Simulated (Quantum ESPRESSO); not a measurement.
## Quadrupole interaction in SnF3 (changed cell)

```
CELL_PARAMETERS angstrom
      0.00000     4.30549     4.43595
      4.30549     0.00000     4.43595
      4.30549     4.30549     0.00000
ATOMIC_POSITIONS crystal
  Sn 0.50000 0.50000 0.50000
  Sn 0.00000 0.00000 0.00000
  F  0.73103 0.26897 0.73103
  F  0.26897 0.73103 0.26897
  F  0.73103 0.26897 0.26897
  F  0.26897 0.73103 0.73103
  F  0.72579 0.72579 0.27421
  F  0.27421 0.27421 0.72579
```
The cell was made here from a computed Materials Project entry: strained by +2 % along the cube axis and by -1 % across it, atoms relaxed (PBE without dispersion, pw.x of a modified build of Quantum ESPRESSO, symmetry kept). The parent is SnF3 in Fm-3m; whether this form has been observed was not checked. Stability against distortions was not tested.

Convention: |Vzz| is the largest principal value, η_Q = (Vxx − Vyy)/Vzz, |C_Q| = |eQVzz/h|. Cores are frozen. Against all-electron runs on small test molecules, this scheme's |Vzz| missed by −6 to +4 % (−29 % in KF) on F. Sn had no test against all-electron runs. Spin–orbit coupling is left out, a limit on Sn.

What do the calculations give at each independent site (field gradients by PBE PAW (JTH datasets; density from pw.x of Quantum ESPRESSO, gradients reconstructed from it by a script), 22.5 Ha, k-mesh 5×5×5 through Γ)?


| site | site symmetry | Vzz (a.u.) | η_Q | ∣C_Q∣ (MHz) |
|---|---|---|---|---|
| Sn1 (atom 1) | 4/mmm | 0.027 | 0.00 | – |
| Sn2 (atom 2) | 4/mmm | 0.375 | 0.00 | – |
| F1 (atoms 3, 4, 5, 6) | m2m | 1.508 | 0.00 | – |
| F2 (atoms 7, 8) | 4mm | 1.544 | 0.00 | – |
